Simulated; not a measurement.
CoGe2 in space group P6/mmm (No. 191; Co on 1a, Ge on 2d), the unnamed program at the PBEsol level (PAW), all energies at zero smearing, with the estimated change up to a 700 eV cutoff added, with one set of potentials and settings (totals compare only within such a set). Cell of 3 atoms (1 Co, 2 Ge): -13598.625 eV.

```tsv
element	reference phase	E (eV/atom)
Co	P6_3/mmc, 2 atoms in the cell, spin-polarised	-5093.0002
Ge	Fd-3m, 2 atoms in the cell	-4253.5039
```

Formation energy per atom, worked out: (-13598.625 − 1×(-5093.0002) − 2×(-4253.5039))/3 = 0.461 eV/atom (44 kJ per mol of atoms), at 0 K, without zero-point energy or fitted corrections.

A made-up cell: these elements were put on the sites of a structure type; neither database checked (COD, Materials Project) lists it. Whether it is the stable phase at ambient conditions was not checked. The PBEsol relaxation kept the symmetry of its start; its stability against distortions is not shown here. The final state is ferromagnetic, chosen from 5 collinear starts compared on coarse meshes (ties went to the first, and starts can fall back to one state), not a proven ground state. The references are the lowest solids computed at this level, not always the standard phases.

Potentials: the earlier of the program's two PAW sets. The files were generated under PBE; for other functionals the program regenerates the frozen cores, and for LDA and PBEsol the local potential too.
